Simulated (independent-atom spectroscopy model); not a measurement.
## Angle-resolved photoemission from 0.41 nm HfN on SrTiO₃

Simulated: angle-resolved photoelectron peak ratio of a uniform film on a substrate, with effective attenuation lengths from TPP-2M inelastic mean free paths (nominal band gaps) corrected for elastic scattering by the single-scattering albedo, Dirac-Hartree-Slater cross sections, magic-angle geometry in the dipole approximation. Angles are from the surface normal. Film HfN (13.72 g/cm³) on SrTiO₃ (5.12 g/cm³), photon energy 5414.7 eV, peaks Hf 3d5/2 (film) and Ti 1s (substrate).

Attenuation lengths: 3.64 nm for the film peak in the film, 0.692 nm for the substrate peak in the film and 0.856 nm in the substrate.

The ratio is R = R∞·[1 − exp(−d/(L_f cos θ))]/exp(−d/(L_s cos θ)), with L_f and L_s the first two lengths and R∞ = 7.399 the ratio of the bulk signals, which holds the third.

| emission angle (°) | film/substrate ratio |
| --- | --- |
| 0 | 1.43 |
| 10 | 1.46 |
| 20 | 1.57 |
| 30 | 1.79 |
| 40 | 2.19 |
| 45 | 2.52 |
| 50 | 2.99 |
| 55 | 3.70 |
